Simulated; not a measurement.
HfP$_{4}$Si$_{2}$:
```
CELL_PARAMETERS angstrom
      3.61727     0.00000     0.00000
     -1.80863     3.13264     0.00000
      0.00000     0.00000    45.00000
ATOMIC_POSITIONS crystal
  P  0.33333 0.66667 0.39528
  Si 0.66667 0.33333 0.41665
  P  0.66667 0.33333 0.46608
  Hf 0.00000 0.00000 0.50000
  P  0.33333 0.66667 0.53392
  Si 0.33333 0.66667 0.58335
  P  0.66667 0.33333 0.60472
```
The layer is periodic in x and y and isolated along z.

Relaxed with PBE.

Q: Decompose the optical modes at Γ and say which are infrared and Raman allowed.

A: Point group -3m: 3A1g + 3A2u + 3Eg + 3Eu. Infrared: A2u, Eu. Raman: A1g, Eg.

Q: Assign frequencies (DFPT, DFT-PBE with PAW potentials).

A: Eg 61, Eu 69, A1g 148, A2u 177, Eu 180, Eg 225, A2u 362, A1g 373, Eu 449, Eg 449, A2u 525, A1g 540 cm⁻¹.

Space group P-3m1 (MA2Z4 (octahedral core, outer Z over the far inner Z)-type). The layer was typed in or built on a layer type; whether it exists free-standing was not checked. The cell was relaxed with PBE under the symmetry of its start; its stability against distortions is not shown here. No spin polarisation was allowed. As this level gives no gap, phonon frequencies hold no LO–TO term and depend on the k-mesh and smearing (Fermi–Dirac, 0.1 eV here). Scalar-relativistic: spin–orbit coupling is off unless named, which matters more the heavier the elements.

Potentials: the later of the program's two PAW sets.
